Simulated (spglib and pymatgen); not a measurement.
Given:

```xyz
7
Lattice="7.4324 0.0000 0.0000 0.0000 7.4324 0.0000 0.0000 0.0000 4.3321" Properties=species:S:1:pos:R:3 pbc="T T T"
K      0.0000     3.7162     2.1660
K      3.7162     0.0000     2.1660
Pd     0.0000     0.0000     0.0000
Br     5.6934     5.6934     0.0000
Br     1.7390     1.7390     0.0000
Br     1.7390     5.6934     0.0000
Br     5.6934     1.7390     0.0000
```

Task: Reduce this cell to its standard setting and name the space group.

Result: Tetragonal, point group 4/mmm, Pearson symbol tP7; the primitive cell holds 7 atoms. Sites, in one of the equivalent choices of origin:

Space group P4/mmm (No. 123); a = b = 7.4324 Å, c = 4.3321 Å, α = β = γ = 90.00°

```json
[
 {"atom": "K", "site": "2e", "symmetry": "mmm.", "x": "0.0000", "y": "0.5000", "z": "0.5000"},
 {"atom": "Pd", "site": "1a", "symmetry": "4/mmm", "x": "0.0000", "y": "0.0000", "z": "0.0000"},
 {"atom": "Br", "site": "4j", "symmetry": "m.2m", "x": "0.2340", "y": "0.2340", "z": "0.0000"}
]
```

The structure is the DFT-relaxed one (GGA, GGA+U or r2SCAN) of Materials Project entry mp-27138. Analysis: spglib and pymatgen, 0.01 Å.
